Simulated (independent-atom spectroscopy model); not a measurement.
X-ray reflectivity of Al₂O₃ / SiO₂

Calculated: specular X-ray reflectivity by Parratt recursion with Névot-Croce roughness and Henke factors; no beam divergence or background; θ is the grazing angle of incidence, not 2θ. Photon energy 8047.8 eV; layers from the top.

| layer | density (g/cm³) | thickness (nm) | roughness of its top (nm) |
| --- | --- | --- | --- |
| Al₂O₃ | 3.91 | 16.7 | 0.86 |
| SiO₂ | 2.2 | substrate | 0.56 |

(θ (°), log₁₀ R): (0.100, 0.00), (0.150, -0.01), (0.200, -0.01), (0.250, -0.07), (0.300, -0.31), (0.350, -1.10), (0.400, -2.10), (0.450, -1.66), (0.500, -1.80), (0.550, -2.34), (0.600, -3.22), (0.650, -2.78), (0.700, -2.63), (0.750, -2.83), (0.800, -3.42), (0.850, -4.21), (0.900, -3.57), (0.950, -3.41), (1.000, -3.59), (1.050, -4.19), (1.100, -5.32), (1.150, -4.34), (1.200, -4.11), (1.250, -4.25), (1.300, -4.79), (1.350, -7.21), (1.400, -5.12), (1.450, -4.79), (1.500, -4.88), (1.550, -5.32), (1.600, -6.58), (1.650, -5.89), (1.700, -5.47), (1.750, -5.49), (1.800, -5.82), (1.850, -6.54), (1.900, -6.53), (1.950, -6.13), (2.000, -6.09), (2.050, -6.33), (2.100, -6.79), (2.150, -6.99), (2.200, -6.76), (2.250, -6.70), (2.300, -6.86), (2.350, -7.17), (2.400, -7.39), (2.450, -7.34), (2.500, -7.31), (2.550, -7.41)

The reflectivity stays below one half from 0.3° on. Away from its ends the grid shows 9 minima deeper than 0.02 in log₁₀ R, and log₁₀ R is -7.4 at 2.55°.
